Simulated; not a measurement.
A starting guess for CoW:

```
CELL_PARAMETERS angstrom
      0.00000     2.37853     2.37853
      2.37853     0.00000     2.37853
      2.37853     2.37853     0.00000
ATOMIC_POSITIONS crystal
  Co 0.00000 0.00000 0.00000
  W  0.50000 0.50000 0.50000
```
Starting moments (μB, in the order of the atoms Co W): 3.0 0.0.

Problem. What pressure does DFT-r²SCAN with PAW potentials find here?

Solution. 13.7 GPa.

Problem. Cell and atoms are relaxed under the start's symmetry. What changes?

Solution. The volume grows by 5.0 % and the energy changes by -28 meV/atom; space group Fm-3m. Structure at the end of this first relaxation, on a 12×12×12 k-mesh:
```
CELL_PARAMETERS angstrom
      0.00000     2.41764     2.41764
      2.41764     0.00000     2.41764
      2.41764     2.41764     0.00000
ATOMIC_POSITIONS crystal
  Co 0.00000 0.00000 0.00000
  W  0.50000 0.50000 0.50000
```

The start of the workflow was typed in or built on a structure type; neither database checked (COD, Materials Project) lists it. Whether it is the stable phase at ambient conditions was not checked. The r²SCAN relaxation kept the symmetry of its start; its stability against distortions is not shown here. The relaxation began with 3 μB on Co and ended with a weak moment of 0.22 μB per cell; other magnetic states were not ruled out. Its formation energy is positive at this level, so the cell may be metastable or incomplete. Spin–orbit coupling is left out wherever it is not named.

Potentials: the earlier of the program's two PAW sets. The files were generated under PBE; for other functionals the program regenerates the frozen cores, and for LDA and PBEsol the local potential too.
